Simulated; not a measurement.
The relaxed structure here is a generated cell of AlNi3: the first start was made by placing the elements on the sites of a structure type, and the end was not matched to a known phase here, so it may be hypothetical. Known forms of AlNi3 include space group No. 221.

A relaxed cell of AlNi₃ (P6/mmm (No. 191)), relaxed on a k-mesh at least as fine as the one used below. Method: PBEsol (plane waves to 420 eV, PAW, scalar-relativistic). Γ-centred k-mesh 9×5×8 on the run's cell (coarser than for final values), Fermi–Dirac smearing 0.05 eV.

```
CELL_PARAMETERS angstrom
      4.06293     0.00000     0.00000
     -4.06293     7.03721     0.00000
      0.00000     0.00000     4.37205
ATOMIC_POSITIONS crystal
  Ni 0.00000 0.00000 0.50000
  Ni 0.00000 0.50000 0.50000
  Ni 0.33333 0.33333 0.00000
  Ni 0.33333 0.83333 0.00000
  Ni 0.66667 0.16667 0.00000
  Ni 0.66667 0.66667 0.00000
  Al 0.00000 0.00000 0.00000
  Al 0.00000 0.50000 0.00000
```

The atoms are displaced by (Å):

```
atom      ux      uy      uz
----  ------  ------  ------
Ni1    0.011   0.000   0.030
Ni2   -0.157   0.104  -0.067
Ni3   -0.090   0.078   0.017
Ni4   -0.071  -0.006   0.109
Ni5   -0.105  -0.082  -0.058
Ni6   -0.037  -0.013  -0.088
Al7    0.060   0.039   0.059
Al8    0.081  -0.115   0.107
```

### Question
What forces (eV/Å) and pressure result?

### Answer
```tsv
atom	Fx	Fy	Fz
Ni1	0.03	-0.13	0.53
Ni2	-0.61	0.62	2.56
Ni3	1.82	-1.54	0.09
Ni4	0.95	-0.94	0.45
Ni5	1.50	0.90	-0.49
Ni6	0.48	0.65	-0.38
Al7	-2.25	-0.44	-0.36
Al8	-1.92	0.89	-2.41
```

Pressure +1.7 GPa.

### Question
Estimate the energy cost of the displacement in the harmonic approximation and compare with the calculation.

### Answer
For a harmonic well ΔE = −½ Σ F·u = 0.586 eV a cell, or 73 meV/atom. The calculated energy relative to the undisplaced cell is +0.07 eV/atom, so the harmonic estimate holds well.

The undisplaced cell is probably no minimum: from this displacement the run went on to Pmma (No. 51), 1.16 eV/atom below it.

No spin polarisation in the result: the starting moments vanished. A magnetic state may lie lower.
